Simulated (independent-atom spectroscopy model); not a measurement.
Peak areas are calculated for a homogeneous solid (computed cross sections, dipole angular factors, TPP-2M paths, tabulated binding energies of the elements, no chemical shifts). The TPP-2M gap parameter is set to 0, which shortens the paths if the solid is an insulator. At this photon energy non-dipole terms are ignored and TPP-2M is extrapolated. Listed are full shells bound by more than 14 eV, with kinetic energy above 150 eV and area above 1 % of the strongest (a doublet is listed only if both partners pass the cuts on binding and kinetic energy, and then whole if its stronger partner passes 1 %); Auger lines and the 2s levels of N, O and F are left out, and shallow levels are bands in real solids. Conditions: photon energy 5414.7 eV, 54.7° between source and analyser; density 3.06 g/cm³.

Task: Every element of the compound shows at least one peak. Which elements are present, and in what ratio?

```
binding energy (eV)  relative intensity
               25.4                 1.3
               37.2                 2.9
               44.3                 2.6
               63.5                 1.9
               66.3                 4.4
              346.2                 7.0
              349.7                 3.7
              438.4                18.8
              512.1                14.6
              519.8                 7.7
              532.0                35.6
              626.7                28.9
             1070.8                29.3
             4038.5               100.0
```

In this model the signal per atom, relative to the largest, is 1.00 for the peak at 4038.5, 0.289 for the peak at 626.7, 0.293 for the peak at 1070.8, 0.0889 for the peak at 532.0.

Result: NaCaVO₄. Assignments: 25.4 Ca 3p, 37.2 V 3p, 44.3 Ca 3s, 63.5 Na 2s, 66.3 V 3s, 346.2 Ca 2p3/2, 349.7 Ca 2p1/2, 438.4 Ca 2s, 512.1 V 2p3/2, 519.8 V 2p1/2, 532.0 O 1s, 626.7 V 2s, 1070.8 Na 1s, 4038.5 Ca 1s. Intensity over signal per atom gives Ca 100.0/1.00 ≈ 100, V 28.9/0.289 ≈ 100, Na 29.3/0.293 ≈ 100, O 35.6/0.0889 ≈ 400, in the ratio 1 : 1 : 1 : 4.
